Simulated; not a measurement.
**Energy landscape near a TlI structure**

Level of theory: DFT PBE, scalar-relativistic, plane waves, PAW.

Settings: cutoff 420 eV, Γ-centred mesh 6×6×6 on the computed 4-atom cell, Gaussian smearing of 0.02 eV; no spin polarisation.

Reference cell:

```
CELL_PARAMETERS angstrom
2.29100 -6.46000 0.00000
2.29100 6.46000 0.00000
0.00000 0.00000 5.25100
ATOMIC_POSITIONS crystal
Tl 0.60800 0.39200 0.25000
Tl 0.39200 0.60800 0.75000
I 0.86670 0.13330 0.25000
I 0.13330 0.86670 0.75000
```

Each variant moves atoms of this cell by the vectors given, if any (Å), and then applies a symmetric strain (tensor components, Cartesian axes). The reference cell isn't relaxed at this level. Energies are per atom at zero smearing, counted from the reference cell. Pressure is positive in compression.

1. strain (xx yy zz yz xz xy, %) 0.17 -3.54 -7.69 0.00 0.00 -3.52; moves: Tl1 (0.078, -0.019, 0.041); Tl2 (-0.078, 0.019, 0.041); I3 (0.073, -0.069, -0.041); I4 (-0.073, 0.069, -0.041)
2. strain (xx yy zz yz xz xy, %) -5.37 -3.39 -1.85 0.00 0.00 -2.00; moves: Tl1 (-0.024, 0.040, 0.000); Tl2 (0.024, -0.040, 0.000); I3 (0.026, -0.066, 0.000); I4 (-0.026, 0.066, 0.000)
3. strain (xx yy zz yz xz xy, %) -1.10 0.64 -0.62 0.00 0.00 -0.90; moves: Tl1 (-0.034, 0.006, 0.000); Tl2 (0.034, -0.006, 0.000); I3 (-0.022, -0.009, 0.000); I4 (0.022, 0.009, 0.000)
4. strain (xx yy zz yz xz xy, %) 10.08 -0.82 2.98 0.00 0.00 0.00; moves: Tl1 (0.000, -0.057, 0.000); Tl2 (0.000, 0.057, 0.000); I3 (0.000, -0.063, 0.000); I4 (0.000, 0.063, 0.000)
5. strain (xx yy zz yz xz xy, %) -5.75 -2.31 1.97 0.00 0.00 0.00; moves: Tl1 (0.000, -0.349, 0.000); Tl2 (0.000, 0.349, 0.000); I3 (0.000, -0.056, 0.000); I4 (0.000, 0.056, 0.000)
6. strain (xx yy zz yz xz xy, %) 2.69 6.62 4.55 0.00 0.00 0.00; moves: Tl1 (0.000, -0.188, 0.000); Tl2 (0.000, 0.188, 0.000); I3 (0.000, 0.099, 0.000); I4 (0.000, -0.099, 0.000)
7. strain (xx yy zz yz xz xy, %) 9.40 0.75 0.05 0.00 0.00 0.00; moves: Tl1 (0.000, 0.151, 0.000); Tl2 (0.000, -0.151, 0.000); I3 (0.000, -0.149, 0.000); I4 (0.000, 0.149, 0.000)
8. no strain; moves: I3 (0.090, 0.000, 0.000)
9. strain (xx yy zz yz xz xy, %) -1.95 -1.13 -1.00 0.69 1.00 -0.56; moves: Tl1 (0.019, -0.033, 0.015); Tl2 (-0.016, 0.010, -0.013); I3 (0.016, 0.024, -0.012); I4 (-0.018, -0.001, 0.010)
10. strain (xx yy zz yz xz xy, %) 5.40 2.10 4.79 0.00 0.00 0.00; moves: Tl1 (0.080, 0.080, 0.000); Tl2 (0.080, -0.080, 0.000); I3 (-0.080, 0.161, 0.000); I4 (-0.080, -0.161, 0.000)
11. strain (xx yy zz yz xz xy, %) -0.16 2.28 3.40 0.00 0.00 0.00; moves: Tl1 (0.000, 0.027, 0.068); Tl2 (0.000, -0.027, 0.068); I3 (0.000, -0.100, -0.068); I4 (0.000, 0.100, -0.068)
12. strain (xx yy zz yz xz xy, %) -5.04 -1.14 -2.95 0.00 0.00 0.00; moves: Tl1 (0.000, -0.014, 0.000); Tl2 (0.000, 0.014, 0.000); I3 (0.000, 0.353, 0.000); I4 (0.000, -0.353, 0.000)

The reference cell has pressure 1.16 GPa, largest force 0.013 eV/Å and gap 2.22 eV.

```csv
result,ΔE (meV/atom),P (GPa),largest force (eV/Å),gap on mesh (eV)
A,18.4,2.20,0.13,2.09
B,87.6,4.62,0.33,1.91
C,-0.7,0.28,0.15,2.20
D,11.9,-0.71,0.18,2.29
E,101.2,4.26,0.95,1.56
F,131.8,4.86,1.13,1.96
G,31.1,-0.48,0.33,1.93
H,6.1,-0.54,0.06,2.36
I,65.4,4.03,0.22,1.85
J,1.0,1.18,0.09,2.22
K,-2.4,-0.22,0.16,2.35
L,5.4,1.43,0.08,2.16
```

Q: Which variant gave which result?

A: A is 9, B is 1, C is 11, D is 10, E is 5, F is 12, G is 7, H is 4, I is 2, J is 8, K is 6, L is 3.

Spin-orbit coupling is left out, which matters for the bands of heavy elements.

Time and hardware: 13 timed runs behind this (PBE single point; inputs of 4 atoms) needed 21 to 73 s of wall time each (median 32 s), on one thread (processor not recorded). The program was a development build.
